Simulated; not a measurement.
An input:

Input:
```yaml
crystal:
  lattice:
    - [3.090893, 0.0, 0.0]
    - [0.0, 3.090893, 0.0]
    - [0.0, 0.0, 3.090893]
  atoms:
    - { symbol: Al, position: [0.0, 0.0, 0.0] }
    - { symbol: Ru, position: [0.5, 0.5, 0.5] }
kpoints:
  mp_grid: { grid: [11, 11, 11] }
basis: { xc_grid: 2 }
hamiltonian:
  xc: pbesol
  pseudopotentials: { kind: paw }
scf:
  occupations: { method: gaussian, width: 0.1 }
relax:
  f_tol: 0.02
  max_steps: 150
  cell: {}
output: { eigenvalues: true }
```

How many symmetry operations and irreducible k-points will the run report?

48 operations, 56 of 1331 k-points.

With a cutoff of 420 eV, how many plane waves at Γ?

587.

It took around 8 core-seconds (rough) on shared server cores.

Space group Pm-3m (CsCl type). The cell was relaxed with PBEsol under the symmetry of its start. No spin polarisation was allowed.

Potentials: the later of the program's two PAW sets.

The program is a plane-wave DFT code.
